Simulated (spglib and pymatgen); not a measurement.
**Sr(ZnSb)2: one structure**

Sr(ZnSb)$_{2}$: trigonal, a = 4.5129 Å, b = 4.5129 Å, c = 7.7399 Å, α = 90.00°, β = 90.00°, γ = 120.00°.

Give the spacings of the planes (-2 1 3) and (211) and the angle between them.

d(-2 1 3) = 1.698 Å, d(211) = 1.451 Å, angle between normals 111.1°; both lie in the zone [-1 4 -2].

Give the spacings of the planes (230) and (111) and the angle between them.

d(230) = 0.897 Å, d(111) = 2.166 Å, angle between normals 17.5°; both lie in the zone [3 -2 -1].

Compute d for (311) and (-1 1 3) and their interplanar angle.

d(311) = 1.073 Å, d(-1 1 3) = 2.153 Å, angle between normals 92.0°; both lie in the zone [1 -5 2].

Structure: Materials Project mp-7431, relaxed with DFT. (spglib and pymatgen; tolerance 0.01 Å.)
